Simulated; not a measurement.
With the unnamed program at the r²SCAN level (PAW), Te2Pd in the trigonal phase (P-3m1; Te on 2d, Pd on 1a) relaxes to a = 4.072 Å, c = 5.231 Å. Te has 3 nearest neighbours from 2.72 Å (trigonal pyramidal); Pd has 6 nearest neighbours from 2.72 Å (octahedral). Its formation energy from the elements is -0.34 eV/atom, with no fitted shifts.

Electronic character: metallic (no gap).

The first step of the workflow began from a Materials Project structure, measured or hypothetical; the Crystallography Open Database files this formula in space group No. 164, but the cells were not matched. Whether it is the stable phase at ambient conditions was not checked. Symmetry was held in the r²SCAN relaxation; whether a distortion lowers the energy is not shown. The run is not spin-polarised. The references are the lowest solids computed at this level, not always the standard phases. Scalar-relativistic: spin–orbit coupling is off unless named, which matters more the heavier the elements.

Potentials: the later of the program's two PAW sets.
